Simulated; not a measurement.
V$_{2}$OSTe:
```yaml
crystal:
  lattice:
    - [3.88863, 0.00000, 0.00000]
    - [0.00000, 3.88863, 0.00000]
    - [0.00000, 0.00000, 33.00000]
  atoms:
    - { symbol: O, position: [0.00000, 0.00000, 0.51446] }
    - { symbol: V, position: [0.00000, 0.50000, 0.50726] }
    - { symbol: V, position: [0.50000, 0.00000, 0.50726] }
    - { symbol: Te, position: [0.50000, 0.50000, 0.44723] }
    - { symbol: S, position: [0.50000, 0.50000, 0.55277] }
```
The run is spin-polarised.
The layer is periodic in x and y and isolated along z.

Relaxed with PBE.

Task: All from DFT-PBE with PAW potentials, unless another level is named. Give the net moment.

Result: 0.00 μB per atom.

Task: Give the magnetic order.

Result: antiferromagnetic.

Space group P4mm (V2Se2O-type). The layer was typed in or built on a layer type; whether it exists free-standing was not checked. Symmetry was held in the PBE relaxation, as lowered by the spin order; whether a distortion lowers the energy is not shown. Magnetic state: antiferromagnetic, chosen from 3 collinear starts compared on coarse meshes (ties went to the first, and starts can fall back to one state), not a proven ground state. No Hubbard U is applied. Spin–orbit coupling is left out wherever it is not named.

Potentials: the later of the program's two PAW sets.
